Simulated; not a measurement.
The relaxation started from an entry of Materials Project.

The end point of a relaxation of ZrSiIr. Space group Pnma (No. 62). Level of theory: r2SCAN (plane waves to 500 eV, PAW, scalar-relativistic).

```xyz
12
Lattice="6.5650 0.0000 0.0000 0.0000 3.9631 0.0000 0.0000 0.0000 7.3958" Properties=species:S:1:pos:R:3 pbc="T T T"
Zr     0.1117     0.9908     1.3488
Zr     6.4533     2.9723     6.0471
Zr     3.1708     2.9723     5.0467
Zr     3.3942     0.9908     2.3491
Si     1.8347     0.9908     6.5273
Si     4.7304     2.9723     0.8685
Si     1.4478     2.9723     2.8294
Si     5.1172     0.9908     4.5664
Ir     0.9922     0.9908     4.1855
Ir     5.5728     2.9723     3.2103
Ir     2.2903     2.9723     0.4876
Ir     4.2747     0.9908     6.9082
```

For ZrSiIr, the volume per atom comes out as 16.04 Å³. The band gap comes out as no gap (metallic). The density of states at the Fermi level is about 0.59 states/eV/atom (0.05 eV Fermi–Dirac broadening, 6×10×5 k-mesh) and the shortest distances comes out as Ir–Si 2.44 Å; Si–Zr 2.81 Å; Ir–Zr 2.93 Å; Ir–Ir 2.97 Å. The k-mesh is 6×10×5.

Band energies at high-symmetry points (eV from the Fermi level; labels of this space group; no spin-orbit coupling), from −5 eV up to 3.3 eV:

| point | energies |
|---|---|
| Γ | -4.94 -4.80 -4.45 -4.44 -3.55 -3.54 -3.53 -3.47 -3.18 -3.17 -2.80 -2.42 -2.40 -1.90 -1.80 -1.77 -1.00 -0.97 -0.83 -0.73 -0.33 0.01 0.50 0.54 1.14 1.39 1.75 2.05 2.11 2.36 2.71 3.08 3.12 3.19 |
| X | -4.45 -4.45 -4.41 -4.41 -3.90 -3.90 -3.12 -3.12 -2.72 -2.72 -2.48 -2.48 -2.05 -2.05 -1.73 -1.73 -1.62 -1.62 -0.55 -0.55 -0.42 -0.42 0.61 0.61 1.25 1.25 1.64 1.64 2.67 2.67 3.23 3.23 3.28 3.28 |
| S | -4.45 -4.45 -4.45 -4.45 -4.26 -4.26 -4.26 -4.26 -3.41 -3.41 -3.41 -3.41 -3.08 -3.08 -3.08 -3.08 -2.44 -2.44 -2.44 -2.44 -2.01 -2.01 -2.01 -2.01 -0.27 -0.27 -0.27 -0.27 1.76 1.76 1.76 1.76 2.70 2.70 2.70 2.70 |
| Y | -4.41 -4.41 -4.18 -4.18 -3.98 -3.98 -3.66 -3.66 -3.47 -3.47 -3.12 -3.12 -3.04 -3.04 -2.63 -2.63 -1.88 -1.88 -1.85 -1.85 -1.72 -1.72 -1.15 -1.15 0.43 0.43 1.78 1.78 1.95 1.95 2.08 2.08 2.26 2.26 2.99 2.99 |
| Z | -4.78 -4.78 -4.13 -4.13 -3.83 -3.83 -3.77 -3.77 -2.97 -2.97 -2.61 -2.61 -2.19 -2.19 -1.93 -1.93 -1.12 -1.12 -0.71 -0.71 0.03 0.03 0.51 0.51 1.16 1.16 1.52 1.52 2.57 2.57 2.71 2.71 2.85 2.85 |
| U | -4.79 -4.79 -3.77 -3.77 -3.75 -3.75 -3.35 -3.35 -3.12 -3.12 -2.33 -2.33 -1.97 -1.97 -1.90 -1.90 -1.44 -1.44 -0.98 -0.98 0.42 0.42 0.44 0.44 0.73 0.73 1.93 1.93 2.33 2.33 3.06 3.06 |
| R | -4.76 -4.76 -4.76 -4.76 -4.31 -4.31 -4.31 -4.31 -3.33 -3.33 -3.33 -3.33 -3.11 -3.11 -3.11 -3.11 -2.51 -2.51 -2.51 -2.51 -1.60 -1.60 -1.60 -1.60 -0.16 -0.16 -0.16 -0.16 1.41 1.41 1.41 1.41 2.68 2.68 2.68 2.68 |
| T | -4.70 -4.70 -4.62 -4.62 -3.95 -3.95 -3.45 -3.45 -3.37 -3.37 -2.89 -2.89 -2.56 -2.56 -2.54 -2.54 -2.16 -2.16 -1.85 -1.85 -1.81 -1.81 -0.84 -0.84 -0.32 -0.32 1.27 1.27 1.66 1.66 2.80 2.80 2.92 2.92 3.07 3.07 |

No spin polarisation in the result.

The run could not lose the symmetry of its start; a randomly shaken copy of 12 atoms returns to this structure.
